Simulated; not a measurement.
Consider the following.

TiPbO3:
```xyz
5
Lattice="3.9665 0.0000 0.0000 0.0000 3.9665 0.0000 0.0000 0.0000 3.9665" Properties=species:S:1:pos:R:3 pbc="T T T"
Ti     1.9833     1.9833     1.9833
Pb     0.0000     0.0000     0.0000
O      1.9833     0.0000     1.9833
O      0.0000     1.9833     1.9833
O      1.9833     1.9833     0.0000
```

This is the PBE-relaxed structure.

Q: All from plane-wave PAW PBE, unless another level is named. Estimate the Young's modulus.

A: 232 GPa.

Q: And the elastic constants (relaxed ions, GPa)?

A: C11 = 282, C12 = 119, C44 = 97.7.

Q: What about the highest zone-centre frequency (without LO–TO term)?

A: 460 cm⁻¹.

Space group Pm-3m (cubic perovskite). This is a known high-temperature phase of the composition, computed here at zero pressure and temperature. The cell was relaxed with PBE under the symmetry of its start. At this level the phase is dynamically unstable (imaginary phonons). The run is not spin-polarised. Scalar-relativistic: spin–orbit coupling is off unless named, which matters more the heavier the elements.

Potentials: the later of the program's two PAW sets.
